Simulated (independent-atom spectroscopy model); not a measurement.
# Angle-resolved photoemission from 0.46 nm Si₃N₄ on GaN

Calculated: angle-resolved photoelectron peak ratio of a uniform film on a substrate, with effective attenuation lengths from TPP-2M inelastic mean free paths (nominal band gaps) corrected for elastic scattering by the single-scattering albedo, Dirac-Hartree-Slater cross sections, magic-angle geometry in the dipole approximation. Angles are from the surface normal. Film Si₃N₄ (3.07 g/cm³) on GaN (6.15 g/cm³), photon energy 5414.7 eV, peaks Si 1s (film) and Ga 2s (substrate).

Attenuation lengths: 6.40 nm for the film peak in the film, 7.23 nm for the substrate peak in the film and 5.36 nm in the substrate.

The ratio is R = R∞·[1 − exp(−d/(L_f cos θ))]/exp(−d/(L_s cos θ)), with L_f and L_s the first two lengths and R∞ = 1.222 the ratio of the bulk signals, which holds the third.

| emission angle (°) | film/substrate ratio |
| --- | --- |
| 0 | 0.0904 |
| 10 | 0.0918 |
| 20 | 0.0964 |
| 30 | 0.105 |
| 40 | 0.119 |
| 45 | 0.129 |
| 50 | 0.143 |
| 55 | 0.161 |
